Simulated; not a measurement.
Mg₂BeN₂:
```
CELL_PARAMETERS angstrom
     -1.56939     1.56939     5.51567
      1.56939    -1.56939     5.51567
      1.56939     1.56939    -5.51567
ATOMIC_POSITIONS crystal
  Mg 0.66414 0.66414 0.00000
  Mg 0.33586 0.33586 0.00000
  Be 0.00000 0.00000 0.00000
  N  0.86091 0.86091 0.00000
  N  0.13909 0.13909 0.00000
```

Relaxed with PBE. Special points in fractions of this cell's reciprocal vectors: Γ (0.000, 0.000, 0.000); X (0.000, 0.000, 0.500); P (0.250, 0.250, 0.250); N (0.000, 0.500, 0.000); M (0.500, 0.500, -0.500); S (0.270, 0.730, -0.270); S0 (-0.270, 0.270, 0.270); R (-0.040, 0.040, 0.500); G (0.500, 0.500, -0.040).

**Question.** List the band energies nearest the valence-band maximum at these points for DFT-PBE with PAW potentials.

**Answer.** In eV from the valence-band maximum; about four levels below and three above (degenerate sets whole), none deeper than 8.9 eV; points with the same levels are listed once.

```csv
k,below,above
Γ,-0.74 -0.74 -0.62 -0.62,0.92 6.26 7.82
X,-3.43 -2.46 -2.43 -2.15,2.89 3.26 5.23
P,-2.61 -2.61 -2.46 -2.44,2.90 4.08 4.08
N,-2.73 -2.52 -0.67 -0.13,2.24 5.14 7.86
M,-1.21 -1.21 -0.01 -0.01,2.51 5.34 7.05
S,-2.88 -2.24 -0.71 -0.09,1.95 5.68 7.31
R,-3.46 -2.41 -2.40 -2.12,2.97 3.31 5.21
```

Space group I4/mmm. The start of the workflow was typed in or built on a structure type; neither database checked (COD, Materials Project) lists it. Its standing as an ambient phase is unchecked. The PBE relaxation kept the symmetry of its start; its stability against distortions is not shown here.

Potentials: the earlier of the program's two PAW sets.
